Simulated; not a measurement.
A starting guess for LiF:

```
CELL_PARAMETERS angstrom
      0.00000     2.17500     2.17500
      2.17500     0.00000     2.17500
      2.17500     2.17500     0.00000
ATOMIC_POSITIONS crystal
  Li 0.00000 0.00000 0.00000
  F  0.25000 0.25000 0.25000
```

### Question
What pressure does DFT-r²SCAN with PAW potentials find here?

### Answer
-2.3 GPa.

### Question
Cell and atoms are relaxed under the start's symmetry. What changes?

### Answer
The volume shrinks by 4.2 % and the energy changes by -3 meV/atom; space group F-43m. Structure at the end of this first relaxation, on a 9×9×9 k-mesh:
```
CELL_PARAMETERS angstrom
      0.00000     2.14431     2.14431
      2.14431     0.00000     2.14431
      2.14431     2.14431     0.00000
ATOMIC_POSITIONS crystal
  Li 0.00000 0.00000 0.00000
  F  0.25000 0.25000 0.25000
```

The start of the workflow was typed in or built on a structure type; neither database checked (COD, Materials Project) lists it. It is not the phase usual at ambient conditions (space group No. 225). Symmetry was held in the r²SCAN relaxation; its stability against distortions is not shown here.

Potentials: the earlier of the program's two PAW sets. The files were generated under PBE; for other functionals the program regenerates the frozen cores, and for LDA and PBEsol the local potential too.
